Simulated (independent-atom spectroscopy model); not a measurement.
## X-ray reflectivity of Ta / GaN / In / Al₂O₃

Calculated: specular X-ray reflectivity by Parratt recursion with Névot-Croce roughness and Henke factors; no beam divergence or background; θ is the grazing angle of incidence, not 2θ. Photon energy 6930.3 eV; layers from the top.

```
layer  density (g/cm³)  thickness (nm)  roughness of its top (nm)
   Ta            15.37            44.2                       0.26
  GaN             5.48            4.46                        0.4
   In             7.29            4.17                        0.8
Al₂O₃             3.95       substrate                       0.81
```

(θ (°), log₁₀ R): (0.070, -0.01), (0.090, -0.01), (0.110, -0.02), (0.130, -0.02), (0.150, -0.02), (0.170, -0.03), (0.190, -0.03), (0.210, -0.03), (0.230, -0.04), (0.250, -0.04), (0.270, -0.05), (0.290, -0.05), (0.310, -0.06), (0.330, -0.06), (0.350, -0.07), (0.370, -0.07), (0.390, -0.08), (0.410, -0.09), (0.430, -0.10), (0.450, -0.11), (0.470, -0.12), (0.490, -0.14), (0.510, -0.16), (0.530, -0.20), (0.550, -0.25), (0.570, -0.35), (0.590, -0.49), (0.610, -0.65), (0.630, -0.77), (0.650, -0.87), (0.670, -1.05), (0.690, -1.07), (0.710, -1.11), (0.730, -1.34), (0.750, -1.39), (0.770, -1.30), (0.790, -1.42), (0.810, -1.69), (0.830, -1.64), (0.850, -1.53), (0.870, -1.64), (0.890, -1.89), (0.910, -1.92), (0.930, -1.79), (0.950, -1.79), (0.970, -1.97), (0.990, -2.16), (1.010, -2.11), (1.030, -2.00), (1.050, -2.01)

The reflectivity stays below one half from 0.57° on. Away from its ends the grid shows 4 minima deeper than 0.02 in log₁₀ R, and log₁₀ R is -2.0 at 1.05°.
